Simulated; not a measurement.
A generated cell, not matched to a known phase here, of Sc2Au: Fm-3m (No. 225), cF12; a = b = c = 6.5168 Å, α = β = γ = 90.00°; Sc 8c (0.250, 0.250, 0.250); Au 4a (0.000, 0.000, 0.000). Computed with PBEsol (plane waves to 420 eV, PAW, scalar-relativistic). Element references, the lowest calculated here: Au (Fm-3m), Sc (P6₃/mmc).

Total energies (eV/atom, σ → 0; comparable only within this code, potentials and settings):

```tsv
phase	E (eV/atom)
Sc2Au (Fm-3m)	-5743.707
Au (Fm-3m)	-13007.100
Sc (P6₃/mmc)	-2111.369
ScAu (Pm-3m)	-7560.060
```

Question: What is the formation energy of this Fm-3m form of Sc2Au from the elements?

Answer: E_f = -5743.707 − [2 × (-2111.369) + 1 × (-13007.100)] / 3 = -0.43 eV/atom (-1.3 eV per formula unit).

Question: How does this cell stand against the other phases calculated?

Answer: It lies 0.12 eV/atom above their hull: Sc2Au → ScAu + Sc (ScAu Pm-3m, Sc P6₃/mmc) releases that much. A lower structure of this composition may exist.

Hull of the energies calculated here, no anion corrections, zero temperature, no zero-point energy; an uncalculated phase could lie lower. Values are rounded to 0.01 eV/atom. Not shown to be the ambient phase of their composition (a lower form may be missing, and a cell relaxed within its start's symmetry can be a saddle point): Sc2Au (Fm-3m). Spin-orbit coupling is missing from these energies, which matters for elements this heavy. The compounds carry no spin polarisation.
